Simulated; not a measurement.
Si2W (MoSi2 or CaC2 type), relaxed and computed with several functionals (plane waves, PAW).

```json
[
 {"functional": "r²SCAN", "a (Å)": "3.212", "c (Å)": "7.807", "V (Å³/atom)": "13.42", "ΔH_f (eV/atom)": "-0.31", "B₀ by P(V) fit (GPa)": "232", "highest Γ mode, no LO–TO term (cm⁻¹)": "455"},
 {"functional": "LDA", "a (Å)": "3.186", "c (Å)": "7.772", "V (Å³/atom)": "13.15", "ΔH_f (eV/atom)": "-0.44", "B₀ by P(V) fit (GPa)": "238", "highest Γ mode, no LO–TO term (cm⁻¹)": "451"},
 {"functional": "PBEsol", "a (Å)": "3.203", "c (Å)": "7.817", "V (Å³/atom)": "13.36", "ΔH_f (eV/atom)": "-0.45", "B₀ by P(V) fit (GPa)": "231", "highest Γ mode, no LO–TO term (cm⁻¹)": "448"}
]
```

All cells were relaxed under the symmetry of their starts (and spin orders); stability against distortions was not tested throughout. Named crystals with no word on spin ran without spin polarisation. Scalar-relativistic: spin–orbit coupling is off unless named, which matters more the heavier the elements.

Potentials: the earlier of the program's two PAW sets. The files were generated under PBE; for other functionals the program regenerates the frozen cores, and for LDA and PBEsol the local potential too.

The program is a plane-wave DFT code.

Formation energies count from the lowest solids of the elements computed at the same level, not from gases.
